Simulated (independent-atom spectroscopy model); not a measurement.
**Microprobe k-ratios of NaAlBr₄**

Material: NaAlBr₄, density 3.141 g/cm³ (from a DFT-relaxed cell). Simulated microprobe data: single-scattering Monte Carlo (8000 tracks, Dirac elastic cross sections, Joy-Luo stopping), k-ratios against notional pure-element standards, absorption on the way out, no fluorescence or Coster-Kronig feeding. H to Be give no line.

Beam 5 keV at normal incidence, take-off angle 52.5°.

| line | mass share (%) | k-ratio | k / mass fraction | escaping fraction | mean depth (nm) |
| --- | --- | --- | --- | --- | --- |
| Na Kα | 6.2 | 0.0754 | 1.21 | 0.93 | 91 |
| Al Kα | 7.3 | 0.0879 | 1.20 | 0.96 | 84 |
| Br Lα | 86.5 | 0.820 | 0.95 | 0.96 | 84 |

Run: 0.18 s of CPU time on 1 thread of Intel(R) Xeon(R) Processor @ 2.60GHz (shared host), peak memory 0.87 GiB. The time includes the standards where they had not yet been cached.
